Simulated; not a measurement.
**WC-type RaSe**

Level of theory: DFT, PBEsol, scalar-relativistic, no spin polarisation; plane waves to 600 eV with PAW datasets, Γ-centred 6×6×6 mesh, 0.05 eV Gaussian smearing; PAW files: the program's generated set soft_2.

```yaml
crystal:
  lattice:
    - [4.57592, 0.00000, 0.00000]
    - [-2.28796, 3.96286, 0.00000]
    - [0.00000, 0.00000, 4.17240]
  atoms:
    - { symbol: Ra, position: [0.00000, 0.00000, 0.00000] }
    - { symbol: Se, position: [0.66667, 0.33333, 0.50000] }
```

This is a trial structure: the heavier alkaline earths' oxides and chalcogenides take the rock-salt structure.

The cell above was scaled in volume, and shape and atoms were relaxed at each volume within its symmetry. Energies are counted from the cell above.

| V (Å³/atom) | ΔE (meV/atom) | P (GPa) | gap on the mesh (eV) |
| --- | --- | --- | --- |
| 36.32 | 6.9 | 1.52 | 1.60 |
| 37.07 | 1.6 | 0.71 | 1.61 |
| 37.83 | 0.0 | 0.00 | 1.61 |
| 38.59 | ? | ? | ? |
| 39.34 | 6.2 | -1.25 | 1.58 |

(1) Fill in the withheld row.

(2) What do the points give for the equilibrium volume, the bulk modulus and its pressure derivative (third-order Birch–Murnaghan)?

Answers:

(1) ΔE (meV/atom): 1.6, P (GPa): -0.67, gap on the mesh (eV): 1.60.

(2) V0 = 37.82 Å³/atom, B0 = 34 GPa, B0′ = 4.3.

B0·V0 = 34.4 GPa × 37.82 Å³ = 8.13 eV/atom sets the scale: near the minimum ΔE ≈ ½ B0 V0 x², with x = V/V0 − 1, and a pressure of 0.3 GPa squeezes the volume by about 1 %. At the ends of the curve: x = −4.0 % predicts 6.4 meV/atom and the run gives 6.9; x = +4.0 % predicts 6.6 meV/atom and the run gives 6.2. The curve is steeper than the parabola on the compressed side and flatter on the expanded side: the bulk modulus rises with pressure.

Kohn–Sham gaps of semilocal functionals lie under measured ones, often by a third or more. No spin–orbit coupling, a notable omission for heavy elements.

Wall time of the runs with 2 atoms in the input, where recorded: PBEsol fixed-volume relaxation (4 runs), 12 to 16 s each; PBEsol single point, 20 s. They ran on 4 threads (processor not recorded). The times give a sense of scale, and aren't a controlled comparison. The program was a development build.
